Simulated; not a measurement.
Level of theory: DFT, PBEsol, scalar-relativistic, no spin polarisation; plane waves to 600 eV with PAW datasets, Γ-centred 10×10×4 mesh, 0.05 eV Gaussian smearing. The datasets are the program's generated set soft_2.

A compound XSe has these computed properties.

- Space group: P6_3/mmc (No. 194)
- Conventional cell: a = 4.231 Å, b = 4.231 Å, c = 7.982 Å, α = 90.00°, β = 90.00°, γ = 120.00°
- Volume: 30.93 Å³/atom
- Band gap: zero (metallic)
- Density of states at the Fermi level: 0.78 states/(eV·atom)
- f electrons (orthogonalised atomic orbitals): X 0.45
- Formation energy from the elements (0 K, uncorrected): -1.74 eV/atom
- Bulk modulus (Birch–Murnaghan): 64 GPa
- Pressure derivative B0′: 4.4

Sites: X on 2a, Se on 2c.

**Question.** Which element is X?
A. Pa
B. Fr
C. Ac
D. Ra

**Answer.** C. X is Ac, so the compound is AcSe.

The structure was built from a prototype; whether the compound forms in it isn't claimed.

No spin–orbit coupling, a notable omission for heavy elements.

Wall times with 4 atoms in the input, where recorded: PBEsol fixed-volume relaxation (3 runs), 20 to 22 s each; PBEsol single point, 37 s. They ran on 4 threads of Arm Neoverse V1. Each time covers all that its run computed. The hosts were shared, and the program was a development build.
